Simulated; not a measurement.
A starting guess for Mg₂Si:

```
CELL_PARAMETERS angstrom
      6.35032     0.00000     0.00000
      0.00000     6.35032     0.00000
      0.00000     0.00000     6.35032
ATOMIC_POSITIONS crystal
  Mg 0.75000 0.75000 0.75000
  Mg 0.75000 0.25000 0.25000
  Mg 0.25000 0.75000 0.25000
  Mg 0.25000 0.25000 0.75000
  Si 0.00000 0.00000 0.00000
  Si 0.50000 0.50000 0.50000
```

Task: What pressure does the unnamed program at the PBE level (PAW) find here?

Result: -4.1 GPa.

Task: Cell and atoms are relaxed under the start's symmetry. What changes?

Result: The volume shrinks by 22.9 % and the energy changes by -157 meV/atom; space group Pn-3m. Structure at the end of this first relaxation, on a coarse k-mesh:
```
CELL_PARAMETERS angstrom
      5.82323     0.00000     0.00000
      0.00000     5.82323     0.00000
      0.00000     0.00000     5.82323
ATOMIC_POSITIONS crystal
  Mg 0.75000 0.75000 0.75000
  Mg 0.75000 0.25000 0.25000
  Mg 0.25000 0.75000 0.25000
  Mg 0.25000 0.25000 0.75000
  Si 0.00000 0.00000 0.00000
  Si 0.50000 0.50000 0.50000
```

The cell is a constructed one: a structure type filled with these elements; neither database checked (COD, Materials Project) lists it. It is not the phase usual at ambient conditions (space group No. 225). Symmetry was held in the PBE relaxation; its stability against distortions is not shown here.

Potentials: the later of the program's two PAW sets.
